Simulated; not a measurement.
# Polymorphs and borrowed structures of Rb₃ScI₆

Rb₃ScI₆ was placed in 4 structures, taken from a database of computed structures, borrowed from other compounds or built from prototypes, and relaxed with PBEsol and then r2SCAN+rVV10, symmetry kept. Energies are static, from a final single point; gaps are the least over its mesh and special points. Computed values for non-magnetic cells; some structures come from databases, others from prototypes and may be hypothetical.

```tsv
start	ends in	volume (Å³/atom)	energy, r2SCAN+rVV10 (meV/atom)	gap, r2SCAN+rVV10 (eV)	shaken (PBEsol)
Cs3YF6 type (No. 139)	I4/mmm	55.65	130	2.75	not tested
Na3AlF6 type (No. 148)	R-3	46.25	0	2.89	not tested
database cell Fm-3m (10 atoms)	Fm-3m	48.12	55	2.76	not tested
Na3YCl6 type (No. 148)	R-3	46.24	0	2.89	not tested
```
Energies count from the lowest cell; the last column tells what a randomly displaced small cell does when relaxed without symmetry, which tests only the distortions that fit it.

Of the symmetric cells the lowest is the one started from Na3AlF6 type (No. 148), which ends in R-3 (No. 148), 55 meV an atom below the next (database cell Fm-3m (10 atoms)). Other structures, not tried here, could lie lower.

The start from Na3YCl6 type (No. 148) relaxes into the same structure as Na3AlF6 type (No. 148).

The cells in order of energy (the first three):
- Na3AlF6 type (No. 148): R-3, 46.25 Å³ an atom. Rb has 6 I at 3.52 Å; Rb has 6 I at 3.65–3.82 Å; Sc has 6 I at 2.89 Å; I has 1 Sc at 2.89 Å and 3 Rb at 3.52–3.82 Å.
- database cell Fm-3m (10 atoms): Fm-3m, 48.12 Å³ an atom. Around Rb lie 12 I at 4.41 Å; around Rb lie 6 I at 3.36 Å; around Sc lie 6 I at 2.86 Å; around I lie 1 Sc at 2.86 Å and 5 Rb at 3.36–4.41 Å.
- Cs3YF6 type (No. 139): I4/mmm, 55.65 Å³ an atom. Rb has 4 I at 3.67 Å; Rb has 2 I at 3.42 Å; Sc has 6 I at 2.84–2.94 Å; I has 1 Sc at 2.84 Å and 2 Rb at 3.67 Å; I has 1 Sc at 2.94 Å and 1 Rb at 3.42 Å.

The lowest symmetric cell:
```yaml
crystal:
  lattice:
    - [4.49473, 2.59504, 6.60833]
    - [-4.49473, 2.59504, 6.60833]
    - [0.00000, -5.19007, 6.60833]
  atoms:
    - { symbol: Rb, position: [0.00000, 0.00000, 0.00000] }
    - { symbol: Rb, position: [0.73446, 0.73446, 0.73446] }
    - { symbol: Rb, position: [0.26554, 0.26554, 0.26554] }
    - { symbol: Sc, position: [0.50000, 0.50000, 0.50000] }
    - { symbol: I, position: [0.69922, 0.17760, 0.37258] }
    - { symbol: I, position: [0.62742, 0.30078, 0.82240] }
    - { symbol: I, position: [0.82240, 0.62742, 0.30078] }
    - { symbol: I, position: [0.17760, 0.37258, 0.69922] }
    - { symbol: I, position: [0.37258, 0.69922, 0.17760] }
    - { symbol: I, position: [0.30078, 0.82240, 0.62742] }
```

Spin-orbit coupling is left out, which matters wherever the heavy atoms make up the band edges.

Wall times with 10 atoms in the input: r2SCAN+rVV10 single point (4 runs), 23 s to 2.3 min each; PBEsol relaxation (4 runs), 28 s to 3.4 min each; r2SCAN+rVV10 relaxation (4 runs), 51 s to 6.5 min each. They ran on 4 threads of various Arm Neoverse and Intel Xeon processors. Launch command: `dft run input.yaml --threads 4 --pin off --max-ram 4608MiB --backend cpu --events-out ev --progress --plain --runs-dir out`. Each time covers all that its run computed. The hosts were shared, so the times are rough. The program was a development build.
